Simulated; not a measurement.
YbCuSi, a strained cell with displaced atoms

```
Yb Cu Si
1.0
     2.05363    3.54839    0.02806
    -2.06183    3.55312    0.01707
     0.01904    0.04511    7.19737
Yb Cu Si
2 2 2
Direct
  0.05737 0.87677 0.02218
  0.02633 0.02207 0.51212
  0.32527 0.34896 0.25407
  0.67854 0.63321 0.76512
  0.36571 0.35048 0.75705
  0.64280 0.66763 0.25100
```

Method: PBE, collinear spin; PAW, plane waves to 420 eV, 5×5×3 (shifted by 0.5, 0.5, 0 steps) mesh, fermi-dirac occupations (width 0.0454 eV), atoms fixed.

The state carries no moments; the state need not be the lowest.

Is it stable against the elements?

-0.28 eV an atom against the elements' usual phases (free molecules for gases, crystals otherwise, with no correction for O₂ or N₂), so it is bound against them; other compounds may still compete. Relaxing would lower it.

Metal or insulator?

It is a metal, with about 10 states/eV a cell as the mean within 0.25 eV of the Fermi level, mostly Yb f (61 %), Si p (18 %) and Yb d (13 %).

How is the charge shared?

Bader charges in e: Yb +1.29 to +1.36, Cu -0.67 to -0.57, Si -0.76 to -0.65. In the mean Yb gives up most and Si takes most.

Which atom feels the largest force, and which way?

The largest is on Yb1: 3.23 eV/Å, components (-2.74, 1.24, -1.16). It makes 159° with the line to a nearest neighbour, Cu3 at 2.51 Å, pointing away from it.

Origin: a strained cell with displaced atoms, so it need not be a known compound. Caveats: the input typed no starting moments; the k mesh is coarse if the cell is a metal; atoms or cell far from equilibrium; f levels without a U or exact exchange are poorly placed.

Time and hardware: the run behind this (6 atoms in its input) took 2 min of wall time on one thread (processor not recorded). The program was a development build.
